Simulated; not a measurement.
Consider the following.

Relaxed VN (rock salt):

```yaml
crystal:
  lattice:
    - [0.00000, 2.05846, 2.05846]
    - [2.05846, 0.00000, 2.05846]
    - [2.05846, 2.05846, 0.00000]
  atoms:
    - { symbol: N, position: [0.00000, 0.00000, 0.00000] }
    - { symbol: V, position: [0.50000, 0.50000, 0.50000] }
```

Scan: atom 2 (V, nearest neighbour N at 2.058 Å; its periodic images, 2.9 Å or more away, move with it) is displaced along Cartesian [111], direction (0.577, 0.577, 0.577) in Cartesian axes, by s. The other atoms stay.

Method: PBE (plane waves to 420 eV, PAW, scalar-relativistic). k mesh 16×16×16 (Γ-centred), Fermi-Dirac smearing 0.05 eV. E stands for the smeared free energy. With partly filled bands, energies and forces of such displacements shift with the k mesh and the smearing. The PAW data are the program's earlier set. VN is run without spin polarisation. VN was relaxed with its symmetry unable to fall. ΔE is measured from the undisplaced structure.

The scan covers s from -0.410 to 0.410 Å in 11 points.

Q: Is this a single well or a double well?

A: A single well with its minimum at or next to zero displacement.

Q: Is the energy the same for equal positive and negative displacements?

A: Even: the same for both signs. With its periodic images moving along, the atom's site symmetry in this cell is m-3m.

Q: What force acts on the atom along the line at s = -0.410 Å?

A: 3.19 eV/Å.

Q: What is the energy change at s = 0.410 Å?

A: 595 meV/cell.

Q: What is the force constant k = d²E/ds² of this move at s = 0?

A: 5.02 eV/Å².

(A displaced cell: forces are minus the slopes of the energy, force constants its curvatures, and phonons follow from these.)
